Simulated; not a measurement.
## How far is this Co3W2 from the hull?

Level of theory: DFT PBE, scalar-relativistic, plane waves, PAW. All cells share a 420 eV cutoff and Γ-centred k meshes spaced at most about 0.3 Å⁻¹ (about 0.25 or finer for metals, 2π included). Spin is collinear.

Energies over the elements count from the elements' standard structures at the same level, with no fitted energy shifts.

Temperature and zero-point effects are left out. Spin–orbit coupling, which can matter for W, is left out. The magnetic state reached may not be the lowest.

The competitors are the elements and 2 reference phases of this chemical system (from databases or known types: Co3W, CoW), relaxed at the same level; some compounds that the Crystallography Open Database lists (Co7W6) aren't among them, so the margin is a lower bound.

The candidate was reached from: Co and W ordered on bcc sites.

```
Co W
1.0
     2.08029    1.20106    4.27058
    -2.08029    1.20106    4.27058
     0.00000   -2.40212    4.27058
Co W
3 2
Direct
  0.40518 0.40518 0.40518
  0.59482 0.59482 0.59482
  0.00000 0.00000 0.00000
  0.21208 0.21208 0.21208
  0.78792 0.78792 0.78792
```

The lowest competing mixture at this composition:

| phase | space group | source | share of atoms | ΔE_f (eV/atom) |
| --- | --- | --- | --- | --- |
| W | - | element | 0.2000 | 0.000 |
| Co3W | P6_3/mmc (No. 194) | COD | 0.8000 | -0.090 |

Question: What are the hull's energy here, the candidate's formation energy and its margin?

Answer: The hull lies at -0.072 eV/atom, the weighted sum of the last column. The candidate has 0.209 eV/atom, which is at least 0.28 eV/atom above it. The candidate matches no cell in the subsets of the Crystallography Open Database and the Materials Project at hand. The margin is far too high for a likely synthesis. It carries opposed, unequal moments (Co +0.5, Co -0.8 μB) on the magnetic atoms, averaged by element; signs in the order of the file + + − 0 0.
